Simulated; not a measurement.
**WN: computed property card**

WN:
```
CELL_PARAMETERS angstrom
      2.84029     0.00000     0.00000
     -1.42014     2.45976     0.00000
      0.00000     0.00000     2.87873
ATOMIC_POSITIONS crystal
  N  0.00000 0.00000 0.00000
  W  0.33333 0.66667 0.50000
```

Space group P-6m2 (No. 187); conventional cell a = b = 2.8403 Å, c = 2.8787 Å, α = β = 90.00°, γ = 120.00°.

Method: PBEsol (plane waves, PAW). Geometry: relaxed at this level of theory. Other levels are named where they apply.

**Cell and energy**

- Volume per atom = 10.06 Å³
- Density = 16.34 g/cm³
- Formation energy from the elements (no fitted shifts) = -0.28 eV/atom

**Electronic structure**

* **Electronic character**: metallic (no gap)
* **Density of states at the Fermi level**: 0.50 states/eV per atom (mean over ±0.08 eV)
* **Gap with spin–orbit coupling**: none (metallic)

**Mechanics**

* **Bulk modulus (Birch–Murnaghan fit)**: 403 GPa
* **Pressure derivative B′**: 4.4
* **Elastic constants (relaxed ions, GPa)**: C11 = 687, C12 = 209, C13 = 281, C33 = 744, C44 = 125
* **Mechanical stability**: stable (all eigenvalues of C positive)
* **Hill bulk and shear moduli**: 405 and 179 GPa
* **Young's modulus**: 469 GPa
* **Poisson's ratio**: 0.31
* **Debye temperature from the elastic constants**: 511 K

**Charges**

- Bader charges: N -1.42, W +1.42 e

The workflow started from an entry of the Crystallography Open Database (COD), which files this formula under 2 space groups. Whether it is the stable phase at ambient conditions was not checked. Symmetry was held in the PBEsol relaxation; its stability against distortions is not shown here. No spin polarisation was allowed. With an odd number of electrons in the cell and no spin polarisation, the count alone makes it a metal. As this level gives no gap, shear constants depend on the k-mesh and smearing (Fermi–Dirac, 0.1 eV here). On the denser mesh and wider smearing of the elastic run this cell carries a stress of 0.3 GPa. The references are the lowest solids computed at this level, not always the standard phases (solids in place of the gases). Scalar-relativistic: spin–orbit coupling is off unless named, which matters more the heavier the elements.

Potentials: the later of the program's two PAW sets.
